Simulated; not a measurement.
**Question.** CdI$_{2}$ in space group P-3m1 (No. 164; Pearson symbol hP9) is relaxed with LDA in a plane-wave PAW code. What lattice parameters of the conventional cell result?

**Answer.** a = 4.164 Å, c = 19.995 Å.

**Question.** Give the free coordinates with the occupied sites.

**Answer.** In one choice of origin and axes:

```csv
atom,site,symmetry,x,y,z
Cd,2d,3m.,0.6667,0.3333,0.3328
Cd,1a,-3m.,0.0000,0.0000,0.0000
I,2d,3m.,0.3333,0.6667,0.0846
I,2d,3m.,0.3333,0.6667,0.4173
I,2c,3m.,0.0000,0.0000,0.2482
```

**Question.** Is it a metal or does it have a gap at this level?

**Answer.** A gap of 2.00 eV, indirect.

The first step of the workflow began from a Materials Project structure, measured or hypothetical; the Crystallography Open Database files this formula in space group No. 164, but the cells were not matched. Its standing as an ambient phase is unchecked. The LDA relaxation kept the symmetry of its start; its stability against distortions is not shown here. A crystal of weakly bound layers computed without a dispersion correction: the cell and the soft elastic constants depend strongly on that. Spin–orbit coupling is left out wherever it is not named.

Potentials: the later of the program's two PAW sets.
